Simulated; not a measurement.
Crystals of one structure type (CsCl type), relaxed and computed with DFT-PBE with PAW potentials.

```json
[
 {"crystal": "MoP", "a (Å)": "3.003", "ΔH_f (eV/atom)": "-0.37", "B₀ by P(V) fit (GPa)": "234"},
 {"crystal": "ZrMo", "a (Å)": "3.341", "ΔH_f (eV/atom)": "0.07", "B₀ by P(V) fit (GPa)": "150"},
 {"crystal": "MoPd", "a (Å)": "3.159", "ΔH_f (eV/atom)": "0.46", "B₀ by P(V) fit (GPa)": "212"},
 {"crystal": "TeMo", "a (Å)": "3.335", "ΔH_f (eV/atom)": "0.35", "B₀ by P(V) fit (GPa)": "155"},
 {"crystal": "MoW", "a (Å)": "3.172", "ΔH_f (eV/atom)": "-0.01", "B₀ by P(V) fit (GPa)": "280"},
 {"crystal": "MoPt", "a (Å)": "…", "ΔH_f (eV/atom)": "…", "B₀ by P(V) fit (GPa)": "…"}
]
```

What belongs in the gaps?


- MoPt, a (Å): 3.176
- MoPt, ΔH_f (eV/atom): 0.23
- MoPt, B₀ by P(V) fit (GPa): 245

Constructed cells (a structure type filled with these elements, in neither database checked): MoP, CsCl type. Typed or built starts, not in the databases checked: ZrMo, CsCl type; MoPd, CsCl type; TeMo, CsCl type; MoW, CsCl type; MoPt, CsCl type. All cells were relaxed under the symmetry of their starts (and spin orders); stability against distortions was not tested throughout. Rows with no word on spin ran without spin polarisation. Spin–orbit coupling is left out wherever it is not named.

Potentials: the earlier of the program's two PAW sets.

Formation energies count from the lowest solids of the elements computed at the same level, not from gases.
